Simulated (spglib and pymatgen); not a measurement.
# InAs in P6₃mc

Space group P6₃mc (No. 186); a = 4.3114 Å, b = 4.3114 Å, c = 7.0888 Å, α = 90.00°, β = 90.00°, γ = 120.00°

```json
[
 {"atom": "In", "site": "2b", "symmetry": "3m.", "x": "0.3333", "y": "0.6667", "z": "0.0006"},
 {"atom": "As", "site": "2b", "symmetry": "3m.", "x": "0.3333", "y": "0.6667", "z": "0.3749"}
]
```

Task: Do the factor-group analysis of the Γ-point phonons.

Result: Point group 6mm, 4 atoms in the primitive cell, 12 modes. Γ = 2A1 + 2B1 + 2E1 + 2E2. Acoustic: A1 + E1. IR active: A1 + E1. Raman active: A1 + E1 + 2E2. Silent: 2B1. (Labels as in phonopy's character tables, standard setting.)

Coordinates from mp-1007652 of the Materials Project (computed, not measured). Worked out with spglib and pymatgen to 0.01 Å.
